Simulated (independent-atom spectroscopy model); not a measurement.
X-ray reflectivity of GaN / Si

Calculated: specular X-ray reflectivity by Parratt recursion with Névot-Croce roughness and Henke factors; no beam divergence or background; θ is the grazing angle of incidence, not 2θ. Photon energy 8047.8 eV; layers from the top.

```tsv
layer	density (g/cm³)	thickness (nm)	roughness of its top (nm)
GaN	5.47	15.4	0.14
Si	2.33	substrate	0.77
```

```
θ (°)  log₁₀ R
  0.1    -0.01
 0.15    -0.01
  0.2    -0.02
 0.25    -0.04
  0.3    -0.13
 0.35    -0.45
  0.4    -1.38
 0.45    -1.85
  0.5    -1.53
 0.55    -1.68
  0.6    -2.15
 0.65    -2.81
  0.7    -2.58
 0.75    -2.40
  0.8    -2.48
 0.85    -2.81
  0.9    -3.27
 0.95    -3.26
    1    -3.05
 1.05    -3.04
  1.1    -3.23
 1.15    -3.55
  1.2    -3.72
 1.25    -3.60
  1.3    -3.52
 1.35    -3.59
  1.4    -3.78
 1.45    -3.99
  1.5    -4.01
 1.55    -3.94
  1.6    -3.94
 1.65    -4.04
  1.7    -4.19
 1.75    -4.29
  1.8    -4.28
 1.85    -4.27
  1.9    -4.31
 1.95    -4.39
    2    -4.49
 2.05    -4.54
  2.1    -4.55
 2.15    -4.57
  2.2    -4.61
 2.25    -4.68
  2.3    -4.74
 2.35    -4.78
  2.4    -4.80
 2.45    -4.83
  2.5    -4.88
 2.55    -4.93
```

The reflectivity stays below one half from 0.35° on. Away from its ends the grid shows 5 minima deeper than 0.02 in log₁₀ R, and log₁₀ R is -4.9 at 2.55°.
